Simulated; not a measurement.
Relaxed SnTe (rock salt):

```
CELL_PARAMETERS angstrom
      0.00000     3.20443     3.20443
      3.20443     0.00000     3.20443
      3.20443     3.20443     0.00000
ATOMIC_POSITIONS crystal
  Te 0.00000 0.00000 0.00000
  Sn 0.50000 0.50000 0.50000
```

These are PBE (plane waves to 420 eV, PAW, scalar-relativistic) values and carry that method's errors. k mesh 7×7×7 (Γ-centred), Fermi-Dirac smearing 0.05 eV. SnTe was relaxed with its symmetry unable to fall. Spin-orbit coupling is left out, though Te is heavy.

One atom of the cell was then moved (with its periodic images), all else fixed, and the forces (eV/Å) came out as:

```json
[
 {"atom": "Te1", "Fx": "0.000", "Fy": "0.000", "Fz": "0.720"},
 {"atom": "Sn2", "Fx": "0.000", "Fy": "0.000", "Fz": "-0.720"}
]
```

With two atoms only their relative shift counts; take Sn2 as fixed.

Question: Which atom was moved, and by which vector (Å)?

Answer: Te1, by (0.00, 0.00, -0.38), 0.38 Å in all.

(For displaced atoms, the force is minus the slope of the energy, and its curvature is a force constant, which sets phonon frequencies.)
